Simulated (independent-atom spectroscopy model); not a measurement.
Simulated: specular X-ray reflectivity by Parratt recursion with Névot-Croce roughness and Henke factors; no beam divergence or background; θ is the grazing angle of incidence, not 2θ. Photon energy 17479.3 eV (λ = 0.7093 Å).

Task: A film of Si lies on InP (density 4.81 g/cm³, roughness 0.22 nm). What thickness, density and surface roughness give this curve?

(θ (°), log₁₀ R): (0.100, -0.01), (0.150, -1.30), (0.200, -2.77), (0.250, -2.37), (0.300, -2.50), (0.350, -2.87), (0.400, -3.52), (0.450, -5.49), (0.500, -4.18), (0.550, -3.81), (0.600, -3.84), (0.650, -4.11), (0.700, -4.74), (0.750, -7.56), (0.800, -4.98), (0.850, -4.65), (0.900, -4.66), (0.950, -4.93), (1.000, -5.60), (1.050, -7.29), (1.100, -5.60), (1.150, -5.30), (1.200, -5.32), (1.250, -5.60), (1.300, -6.32), (1.350, -7.41), (1.400, -6.14), (1.450, -5.87), (1.500, -5.91), (1.550, -6.21), (1.600, -6.98), (1.650, -7.66), (1.700, -6.65), (1.750, -6.42), (1.800, -6.47), (1.850, -6.79), (1.900, -7.60), (1.950, -7.96), (2.000, -7.15), (2.050, -6.95)

Result: The curve was made with thickness 6.86 nm, density 2.2 g/cm³ and roughness 0.26 nm. In a fit the fringe spacing fixes the thickness, the fringe contrast the density (the film is lighter than the substrate, whose critical angle can dominate), and the decay at high angle the roughness. Three successive clear minima on this grid, from 1.35° to 1.95°, give λ/(2Δsin θ) ≈ 6.8 nm without a refraction correction.
